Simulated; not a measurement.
Given:

GdTl$_{3}$:
```
CELL_PARAMETERS angstrom
      0.00000     4.75017     4.75017
      4.75017     0.00000     4.75017
      4.75017     4.75017     0.00000
ATOMIC_POSITIONS crystal
  Gd 0.00000 0.00000 0.00000
  Tl 0.50000 0.00000 0.00000
  Tl 0.00000 0.50000 0.00000
  Tl 0.00000 0.00000 0.50000
  Gd 0.50000 0.50000 0.50000
  Tl 0.00000 0.50000 0.50000
  Tl 0.50000 0.00000 0.50000
  Tl 0.50000 0.50000 0.00000
```
The run is spin-polarised.

This is the r²SCAN-relaxed structure.

**Question.** All from the unnamed program at the r²SCAN level (PAW), unless another level is named. Give the magnetic order.

**Answer.** antiferromagnetic.

**Question.** What about the Bader charges?

**Answer.** Gd +1.43, Tl -0.48 e.

Space group Pm-3m (Cu3Au type). The first step of the workflow began from a Materials Project structure, measured or hypothetical; the Crystallography Open Database files this formula in space group No. 221, but the cells were not matched. Its standing as an ambient phase is unchecked. The r²SCAN relaxation kept the symmetry of its start, as lowered by the spin order; whether a distortion lowers the energy is not shown. Magnetic state: antiferromagnetic, chosen from 4 collinear starts compared on coarse meshes (ties went to the first, and starts can fall back to one state), not a proven ground state. Caveat: open 4f shells can settle in a state that is not the lowest. Other orbital occupations within this spin state were not tried. No Hubbard U is applied. Spin–orbit coupling is left out wherever it is not named.

Potentials: the later of the program's two PAW sets.
